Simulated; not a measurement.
# Structure relaxation, Ga2Cu

The start is a database structure of Ga2Cu (Materials Project). Cell shape, volume and atoms are optimised at zero target pressure with PBEsol (plane waves to 420 eV, PAW, scalar-relativistic). The first steps use a coarse 12×12×6 k-mesh.

Input geometry:
```
CELL_PARAMETERS angstrom
      2.79944     0.00000     0.00000
      0.00000     2.79944     0.00000
      0.00000     0.00000     5.80334
ATOMIC_POSITIONS crystal
  Ga 0.50000 0.50000 0.28432
  Ga 0.50000 0.50000 0.71568
  Cu 0.00000 0.00000 0.00000
```

Task: How much energy is released per atom?

Result: Under 0.01 eV/atom.

Task: How does the volume per atom move from start to end?

Result: -0.8 %, from 15.16 to 15.04 Å³/atom.

Task: How do the shortest distances between atoms change?

Result: The closest pairs of elements (up to four, under 3.6 Å), start → end: Ga–Ga 2.50 → 2.49 Å; Cu–Ga 2.58 → 2.57 Å; Cu–Cu 2.80 → 2.80 Å.

Task: Is the relaxed structure metallic? Give its gap.

Result: Zero (metallic).

Task: Give the final cell and atomic positions.

Result: 
Space group P4/mmm (No. 123); a = 2.8026 Å, b = 2.8026 Å, c = 5.7426 Å, α = 90.00°, β = 90.00°, γ = 90.00°

```
atom  site  symmetry       x       y       z
----  ----  --------  ------  ------  ------
Ga      2h       4mm  0.5000  0.5000  0.2836
Cu      1a     4/mmm  0.0000  0.0000  0.0000
```

The space group stays P4/mmm (No. 123) (the run could not lower it), with 3 atoms in the primitive cell. Final values are on a 17×17×8 k-mesh of the relaxed cell. No spin polarisation in the result.

The run could not lose the symmetry of its start; a randomly shaken copy of 3 atoms returns to this structure.
